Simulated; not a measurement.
Mo2C in space group Pbcn (No. 60; Mo on 8d, C on 4c) at seven volumes, DFT-PBEsol with PAW potentials, shape and atoms relaxed at each. One row is withheld.

| V (Å³/atom) | P (GPa) |
|---|---|
| 11.097 | 36.60 |
| 11.463 | 22.40 |
| 11.828 | ? |
| 12.194 | 0.00 |
| 12.560 | -8.75 |
| 12.926 | -16.10 |
| 13.292 | -22.12 |

Fit the shown pressures and predict the withheld one.

Third-order Birch–Murnaghan: P = (3/2)B₀(x^(7/2) − x^(5/2))[1 + (3/4)(B′ − 4)(x − 1)] with x = (V₀/V)^(2/3). Least squares on the six rows gives V₀ = 12.193 Å³/atom, B₀ = 313.5 GPa, B′ = 4.58. At V = 11.828, x = 1.0205 and P = 10.22 GPa. The run itself gave 10.30 GPa.

The first step of the workflow began from a Materials Project structure, measured or hypothetical; the Crystallography Open Database files this formula in space group No. 60, but the cells were not matched. Its standing as an ambient phase is unchecked. The cell was relaxed with PBEsol under the symmetry of its start; whether a distortion lowers the energy is not shown. No spin polarisation was allowed.

Potentials: the earlier of the program's two PAW sets. The files were generated under PBE; for other functionals the program regenerates the frozen cores, and for LDA and PBEsol the local potential too.
